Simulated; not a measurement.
Relaxed YN (rock salt):

```
CELL_PARAMETERS angstrom
      0.00000     2.45292     2.45292
      2.45292     0.00000     2.45292
      2.45292     2.45292     0.00000
ATOMIC_POSITIONS crystal
  Y  0.00000 0.00000 0.00000
  N  0.50000 0.50000 0.50000
```

A phonon eigenvector at Γ is frozen into this cell: atom i moves by Q times the vector below, so Q is the largest atomic displacement, in Å. The cell is held. It is one choice among 3 degenerate patterns.

```csv
atom,x,y,z
Y1,0.000,0.000,-0.158
N2,0.000,0.000,1.000
```

All values below come from PBE (plane waves to 420 eV, PAW, scalar-relativistic). k mesh 12×12×12 (Γ-centred), Fermi-Dirac smearing 0.05 eV. The energy includes the smearing's −TS. The relaxation of YN began in P3_121 and ended in this group. YN is run without spin polarisation. YN was relaxed with its symmetry unable to fall. The zero of ΔE is the undisplaced structure.

Task: What ΔE (meV/cell) does the calculation give at Q (Å) = -0.280, -0.233, -0.047, 0.047, 0.280?

Result: 
```
Q (Å)   ΔE (meV/cell)
------  -------------
-0.280          200.1
-0.233          118.7
-0.047            2.1
0.047             2.1
0.280           200.1
```

(A displaced cell: forces are minus the slopes of the energy, force constants its curvatures, and phonons follow from these.)
